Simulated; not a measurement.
Here is the system:

InAs:
```
InAs
1.0
    0.00000     3.05391     3.05391
    3.05391     0.00000     3.05391
    3.05391     3.05391     0.00000
In As
1 1
Direct
  0.25000   0.25000   0.25000
  0.00000   0.00000   0.00000
```

This is the r²SCAN-relaxed structure.

Question: All from r²SCAN (plane waves, PAW), unless another level is named. Estimate the Bader charges.

Answer: In +0.84, As -0.84 e.

Space group F-43m (zinc blende). Symmetry was held in the r²SCAN relaxation; phonons on a q-mesh show no instability.

Potentials: the earlier of the program's two PAW sets. The files were generated under PBE; for other functionals the program regenerates the frozen cores, and for LDA and PBEsol the local potential too.
